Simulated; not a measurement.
MgSe:
```
CELL_PARAMETERS angstrom
      4.22287     0.00000     0.00000
     -2.11143     3.65711     0.00000
      0.00000     0.00000     6.81467
ATOMIC_POSITIONS crystal
  Mg 0.66667 0.33333 0.49813
  Mg 0.33333 0.66667 0.99813
  Se 0.66667 0.33333 0.87687
  Se 0.33333 0.66667 0.37687
```

Relaxed with r²SCAN.

Question: Give the optical modes at the zone centre with their infrared activity from DFPT, plane-wave PAW r²SCAN.

Answer: Transverse frequencies, without the LO–TO term; a row sums one degenerate level.

```csv
ω (cm⁻¹),degeneracy,IR ((D/Å)²/amu),activity,symmetry
60,2,0.00,IR-inactive,E2
168,1,0.00,IR-inactive,B1
263,1,9.50,IR,A1
269,2,0.00,IR-inactive,E2
274,2,17.55,IR,E1
296,1,0.00,IR-inactive,B1
```

Question: How high does the top mode go among those that the LO–TO term moves?

Answer: 343 cm⁻¹ for q along x, 343 cm⁻¹ for q along y, 338 cm⁻¹ for q along z.

Space group P6_3mc (wurtzite). The first step of the workflow began from a Materials Project structure, measured or hypothetical; the Crystallography Open Database copy checked does not list it. COD files the formula under space group No. 225. Whether it is the stable phase at ambient conditions was not checked. The r²SCAN relaxation kept the symmetry of its start; whether a distortion lowers the energy is not shown.

Potentials: the earlier of the program's two PAW sets.
